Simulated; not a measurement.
MgCdS$_{2}$:
```
CELL_PARAMETERS angstrom
      4.07500     0.00000     0.00000
     -2.03750     3.52905     0.00000
      0.00000     0.00000     6.57316
ATOMIC_POSITIONS crystal
  Cd 0.33333 0.66667 0.00639
  S  0.33333 0.66667 0.39031
  Mg 0.66667 0.33333 0.50006
  S  0.66667 0.33333 0.87324
```

Tensor components refer to the Cartesian frame of this cell.

### Question
Give the proper piezoelectric stress tensor with relaxed ions from the unnamed program at the PBEsol level (PAW).

### Answer
In C/m², rows x, y, z, Voigt columns; mesh uncertainty up to 0.00.
```
 0.00   0.00   0.00   0.00  -0.18  -0.02
-0.02   0.02   0.00  -0.18   0.00   0.00
-0.24  -0.24   0.51   0.00   0.00   0.00
```

The elastic tensor of the same run (GPa):

```
84.3  50.7  43.5  -0.3   0.0   0.0
50.7  84.3  43.5   0.3   0.0   0.0
43.5  43.5  88.4   0.0   0.0   0.0
-0.3   0.3   0.0  15.5   0.0   0.0
 0.0   0.0   0.0   0.0  15.5  -0.3
 0.0   0.0   0.0   0.0  -0.3  16.8
```

### Question
Convert to strain constants d = e·S.

### Answer
In pC/N:
```
  0.0    0.0    0.0    0.0  -11.7   -1.7
 -0.8    0.8    0.0  -11.7    0.0    0.0
 -5.3   -5.3   11.0    0.0    0.0    0.0
```

Space group P3m1. The start of the workflow was typed in or built on a structure type; neither database checked (COD, Materials Project) lists it. Whether it is the stable phase at ambient conditions was not checked. The PBEsol relaxation kept the symmetry of its start; whether a distortion lowers the energy is not shown. The volume moved by 22 % from the start of the relaxation. Signs of piezoelectric constants follow the polarity of the cell as given.

Potentials: the earlier of the program's two PAW sets. The files were generated under PBE; for other functionals the program regenerates the frozen cores, and for LDA and PBEsol the local potential too.
